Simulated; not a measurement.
Input file for the program:

Input:
```yaml
crystal:
  lattice:
    - [2.182267016, -8.4561486529, 0.0]
    - [2.182267016, 8.4561486529, 0.0]
    - [0.0, 0.0, 4.2695056271]
  atoms:
    - { symbol: La, position: [0.1060248084, 0.8939751916, 0.75] }
    - { symbol: La, position: [0.8939751916, 0.1060248084, 0.25] }
    - { symbol: Si, position: [0.7508332798, 0.2491667202, 0.75] }
    - { symbol: Si, position: [0.2491667202, 0.7508332798, 0.25] }
    - { symbol: Si, position: [0.5364729937, 0.4635270063, 0.25] }
    - { symbol: Si, position: [0.4635270063, 0.5364729937, 0.75] }
    - { symbol: Pt, position: [0.6807378888, 0.3192621112, 0.25] }
    - { symbol: Pt, position: [0.3192621112, 0.6807378888, 0.75] }
kpoints:
  mp_grid: { grid: [10, 10, 10] }
  band_path:
    path:
      - [[0.0, 0.0, 0.0], [-0.5, 0.5, 0.0], [-0.2666498593, 0.7333501407, 0.0]]  # Γ-Y-C_0
      - [[0.2666498593, 0.2666498593, 0.0], [0.0, 0.0, 0.0], [0.0, 0.0, 0.5], [0.2666498593, 0.2666498593, 0.5]]  # Σ_0-Γ-Z-A_0
      - [[-0.2666498593, 0.7333501407, 0.5], [-0.5, 0.5, 0.5], [-0.5, 0.5, 0.0]]  # E_0-T-Y
      - [[0.0, 0.0, 0.0], [0.0, 0.5, 0.0], [0.0, 0.5, 0.5], [0.0, 0.0, 0.5], [-0.5, 0.5, 0.5]]  # Γ-S-R-Z-T
    npoints: 10
hamiltonian:
  xc: r2scan
  pseudopotentials: { kind: paw }
scf:
  n_extra_bands: 16
  convergence: { dr2_threshold: 0.0000000001 }
  occupations: { method: gaussian, width: 0.05 }
checkpoint: { write: metal.run }
output:
  forces: true
  stress: true
  eigenvalues: true
  cutoff_correction: 700 eV
  dos:
    e_range: [-15.0, 12.0]
    de: 0.05
    nscf_kmesh: { grid: [15, 15, 15] }
    projected: { site_lists: { cell: [La, Pt, Si] } }
```

Output (shortened):

```
basis.fft_grid_basis auto: the FFT boxes are laid along the combinations [[1, 1, 0], [0, 1, 0], [0, 0, 1]] of the cell's own vectors, 4.365, 8.733 and 4.270 Å …
La: projections on atomic orbitals take those of the free atom [Kr 4d10] 4f0 5s2 5p6 5d1 6s2, of charge +0.00 (hamiltonian.pseudopotentials.projection_atoms) …
Pseudopotential: La, paw, valence charge 11
Pseudopotential: Si, paw, valence charge 4
Pseudopotential: Pt, paw, valence charge 18
Functional definition: r2SCAN
Crystal: 8 atoms, lattice volume = 157.575 Å³
Basis set: ecut = 500 eV, 3983 PW (Γ), FFT grids on a1+a2, a2, a3, exchange–correlation on 128×256×128 points (64 copies of the dense FFT grid, shifted against one another)
Bands: 53, of which v1, the nominal top of the filled ones, is band 37 counted from 1 (36 counted from 0)
Symmetry: 8 space group operations
Space group: Cmcm (ITA 63), of the structure as read, at distance tolerance 5.4e-5 Å
k-points: 186 of 1000
SCF iter   1: F=—  HF=-40167.903292 eV  |F-HF|=—  |Δ(HF+E_count)|=         —  Δρ=1.19e-2  dr2=4.51e-1  dr2_τ=1.08e-1  ethr=1.77e-3  ⟨swp⟩=6.2  Hψ=40745  notcnv=0  defer=159
preconditioner: auto → Kerker (q_TF=auto, 2.405 Å⁻¹)
SCF iter   2: F=—  HF=-40168.008805 eV  |F-HF|=—  |Δ(HF+E_count)|=   1.06e-1  Δρ=4.86e-3  dr2=6.57e-2  dr2_τ=1.19e-2  ethr=6.10e-4  ⟨swp⟩=2.7  Hψ=15617  notcnv=0  defer=2035
SCF iter   3: F=—  HF=-40168.005166 eV  |F-HF|=—  |Δ(HF+E_count)|=   3.64e-3  Δρ=2.40e-3  dr2=1.68e-2  dr2_τ=3.02e-4  ethr=8.87e-5  ⟨swp⟩=2.8  Hψ=12235  notcnv=0  defer=2035
SCF iter   4: F=—  HF=-40168.003918 eV  |F-HF|=—  |Δ(HF+E_count)|=   1.25e-3  Δρ=4.94e-4  dr2=8.33e-4  dr2_τ=9.84e-6  ethr=2.28e-5  ⟨swp⟩=2.7  Hψ=12765  notcnv=0  defer=2035
SCF iter   5: F=—  HF=-40168.003986 eV  |F-HF|=—  |Δ(HF+E_count)|=   6.81e-5  Δρ=1.47e-4  dr2=9.68e-5  dr2_τ=2.03e-6  ethr=1.13e-6  ⟨swp⟩=2.0  Hψ=13438  notcnv=0  defer=2035
SCF iter   6: F=—  HF=-40168.004003 eV  |F-HF|=—  |Δ(HF+E_count)|=   1.73e-5  Δρ=5.26e-5  dr2=9.21e-6  dr2_τ=2.92e-7  ethr=1.31e-7  ⟨swp⟩=2.0  Hψ=12545  notcnv=0  defer=2035
SCF iter   7: F=—  HF=-40168.004007 eV  |F-HF|=—  |Δ(HF+E_count)|=   4.14e-6  Δρ=1.64e-5  dr2=9.22e-7  dr2_τ=2.08e-8  ethr=1.24e-8  ⟨swp⟩=2.0  Hψ=12864  notcnv=0  defer=2035
SCF iter   8: F=—  HF=-40168.004223 eV  |F-HF|=—  |Δ(HF+E_count)|=   2.16e-4  Δρ=4.60e-6  dr2=4.90e-8  dr2_τ=3.24e-9  ethr=1.25e-9  ⟨swp⟩=2.0  Hψ=14904  notcnv=0  defer=2035
SCF iter  11: F=-40168.004223 eV  HF=-40168.004223 eV  |F-HF|=2.18e-11  |Δ(HF+E_count)|=  4.37e-11  Δρ=8.99e-8  dr2=2.88e-11  dr2_τ=6.11e-13  ethr=1.00e-12  ⟨swp⟩=12.3  Hψ=51031  notcnv=0
SCF 1 converged in 11 iterations: F = -40168.004223 eV  dr2 = 2.88e-11
NSCF: frozen V_eff on 114 k-points
NSCF: frozen V_eff on 512 k-points
SCF converged after 11 iterations
Free energy (F): -40168.004223 eV
Harris-Foulkes:  -40168.004223 eV  (|F-HF|=2.18e-11)
Internal energy: -40168.001462 eV  (E = F + TS)
E sigma→0 (E₀):  -40168.002842 eV
Entropy (-TS):   -0.002761 eV (-0.345 meV/atom)
Estimated correction to a cutoff of 700 eV: -0.009251 eV
Fermi energy:    13.404620 eV
--- Per-component energies (eV) ---
  E_band       = -602.381429
  E_kinetic    = 1829.285938
  E_local      = -6608.050838  (includes V_loc(G=0)·N_el)
  E_nonlocal   = 681.609478
  E_hartree    = 2681.830186
  E_xc         = -978.260325
  E_vxc        = -1207.629337  (∫ρ·V_xc dr)
  E_paw        = -31911.184667  (= ΣΔE_a)
  E_vpaw       = -730.113931  (= ΣTr[D̂ρ^β])
  E_aug_tail   = 0.000302  (compensation charges beyond the density's cutoff)
  E_vtau       = 68.856935  (kinetic-family band-sum trace: ∫τ·v_τ [+ j·A + Jᵃ·Aᵃ] dr)
  E_ewald      = -5862.599840
  E_core_change = -0.631696  (= ΣΔE_core)
  E_smearing   = -0.002761  (= −TS)
  E_closure    = 0.000000  (closes the sum)
  Σ components = -40168.004223   (vs F -40168.004223, Δ=0.00e0)
  [band-id]    e_kinetic+e_local+e_nonlocal+2·e_hartree+e_vxc+e_vpaw+e_augmentation_tail+e_vtau = -602.381081   (vs E_band -602.381429, Δ=3.48e-4)
--- Forces (eV/Å), atoms counted from 1 ---
  atom   1  La     0.00000000     0.00067075     0.00000000
  atom   2  La     0.00000000    -0.00067075     0.00000000
  atom   3  Si     0.00000000     0.00089324     0.00000000
  atom   4  Si     0.00000000    -0.00089324     0.00000000
  atom   5  Si     0.00000000    -0.00129494     0.00000000
  atom   6  Si     0.00000000     0.00129494     0.00000000
  atom   7  Pt     0.00000000     0.00030208     0.00000000
  atom   8  Pt     0.00000000    -0.00030208     0.00000000
  max |Σ_I F_I| component: 2.17e-19 eV/Å
--- Stress (GPa, compression-positive) ---
        0.003291       0.000000       0.000000
        0.000000       0.006650       0.000000
        0.000000       0.000000       0.006676
  P = ⅓ Tr σ = 0.0055 GPa (0.055 kbar)
--- Band table (eV; the first three rows and the last of 186) ---
  k-point 0: bands = ["-87.8568", "-87.8567", "-41.4717", "-41.4706", "-41.4676", "-41.4673", "-41.4650", "-41.4619", "-20.1007", "-20.0775", "-3.8317", "-3.4457", "-3.4007", "-3.3487", "-3.3468", "-3.2795", "1.7005", "3.5548", "5.4416", "6.0783", "7.2389", …
  k-point 1: bands = ["-87.8568", "-87.8567", "-41.4716", "-41.4705", "-41.4678", "-41.4674", "-41.4649", "-41.4621", "-20.0985", "-20.0765", "-3.8149", "-3.4609", "-3.3970", "-3.3669", "-3.3475", "-3.3200", "1.8004", "3.6057", "5.3669", "6.1114", "7.2123", …
  k-point 2: bands = ["-87.8568", "-87.8567", "-41.4714", "-41.4702", "-41.4684", "-41.4676", "-41.4647", "-41.4625", "-20.0925", "-20.0738", "-3.7689", "-3.5210", "-3.4213", "-3.4000", "-3.3869", "-3.3447", "2.0836", "3.7607", "5.0995", "6.1868", "7.2017", …
  k-point 185: bands = ["-87.8567", "-87.8567", "-41.4703", "-41.4703", "-41.4689", "-41.4689", "-41.4639", "-41.4639", "-20.0718", "-20.0718", "-3.7565", "-3.7565", "-3.4733", "-3.4733", "-3.3489", "-3.3489", "3.5876", "3.5876", "4.9433", "4.9433", "7.7383", …
```

Cost: around 7 core-minutes (rough) on shared cores.

The workflow started from a Materials Project entry (that database holds measured and hypothetical structures alike); the Crystallography Open Database copy checked does not list it. Its standing as an ambient phase is unchecked. The cell was relaxed with r²SCAN under the symmetry of its start; its stability against distortions is not shown here. The run is not spin-polarised. Spin–orbit coupling is left out wherever it is not named.

Potentials: the later of the program's two PAW sets.

The program is a plane-wave DFT code.
